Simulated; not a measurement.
Nb$_{3}$Sn (A15 (Cr3Si type), Pm-3n) at seven volumes, PBEsol (plane waves, PAW), scaled uniformly. One row is withheld.

```
V (Å³/atom)  P (GPa)
-----------  -------
16.539             ?
17.084         12.40
17.629          5.72
18.174          0.00
18.720         -4.90
19.265         -9.09
19.810        -12.67
```

**Question.** Fit the shown pressures and predict the withheld one.

**Answer.** Third-order Birch–Murnaghan: P = (3/2)B₀(x^(7/2) − x^(5/2))[1 + (3/4)(B′ − 4)(x − 1)] with x = (V₀/V)^(2/3). Least squares on the six rows gives V₀ = 18.174 Å³/atom, B₀ = 176.1 GPa, B′ = 4.19. At V = 16.539, x = 1.0649 and P = 20.23 GPa. The run itself gave 20.20 GPa.

Symmetry was held in the PBEsol relaxation. The run is not spin-polarised. Spin–orbit coupling is left out wherever it is not named.

Potentials: the earlier of the program's two PAW sets. The files were generated under PBE; for other functionals the program regenerates the frozen cores, and for LDA and PBEsol the local potential too.
